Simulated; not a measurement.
GaMo₂N in space group P6_3/mmc (No. 194; Ga on 2d, Mo on 4f, N on 2a) at seven volumes, PBE in a plane-wave PAW code, shape and atoms relaxed at each. One row is withheld.

```json
[
 {"V (Å³/atom)": "11.728", "P (GPa)": "25.80"},
 {"V (Å³/atom)": "12.114", "P (GPa)": "15.66"},
 {"V (Å³/atom)": "12.501", "P (GPa)": "?"},
 {"V (Å³/atom)": "12.888", "P (GPa)": "0.00"},
 {"V (Å³/atom)": "13.274", "P (GPa)": "-5.82"},
 {"V (Å³/atom)": "13.661", "P (GPa)": "-10.35"},
 {"V (Å³/atom)": "14.048", "P (GPa)": "-12.46"}
]
```

**Question.** Fit the shown pressures and predict the withheld one.

**Answer.** P = (3/2)B₀(x^(7/2) − x^(5/2))[1 + (3/4)(B′ − 4)(x − 1)] with x = (V₀/V)^(2/3). Least squares on the six rows gives V₀ = 12.875 Å³/atom, B₀ = 203 GPa, B′ = 6.98. At V = 12.501, x = 1.0198 and P = 6.63 GPa. The run itself gave 7.14 GPa. The cell changes shape markedly at the largest volume (a = 3.04 and c = 14.03 Å, against 2.95 and 14.47 Å one step before), so a single smooth equation of state describes these rows poorly, and the fitted B₀ and B′ are only rough.

The start of the workflow was typed in or built on a structure type; neither database checked (COD, Materials Project) lists it. Whether it is the stable phase at ambient conditions was not checked. Symmetry was held in the PBE relaxation; its stability against distortions is not shown here. The workflow began spin-polarised and lost its moments.

Potentials: the earlier of the program's two PAW sets.
